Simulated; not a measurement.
Consider the following.

CaZn$_{2}$As$_{2}$:
Space group P-3m1 (No. 164); a = b = 4.1195 Å, c = 6.9057 Å, α = β = 90.00°, γ = 120.00°

```csv
atom,site,symmetry,x,y,z
Ca,1a,-3m.,0.0000,0.0000,0.0000
Zn,2d,3m.,0.6667,0.3333,0.3692
As,2d,3m.,0.3333,0.6667,0.2573
```

This is the PBEsol-relaxed structure.

Task: All from the unnamed program at the PBEsol level (PAW), unless another level is named. Give the electronic dielectric constant ε∞ (DFPT).

Result: 13.5 (xx = yy), 12.6 (zz).

Task: And the Born charges (a third of the trace)?

Result: Ca +2.71, Zn +1.85, As -3.21 e.

Task: And the Bader charges?

Result: Ca +1.36, Zn +0.46, As -1.14 e.

The workflow started from a Materials Project entry (that database holds measured and hypothetical structures alike); the Crystallography Open Database files this formula in space group No. 164, but the cells were not matched. Whether it is the stable phase at ambient conditions was not checked. The PBEsol relaxation kept the symmetry of its start; its stability against distortions is not shown here. Spin–orbit coupling is left out wherever it is not named.

Potentials: the later of the program's two PAW sets.
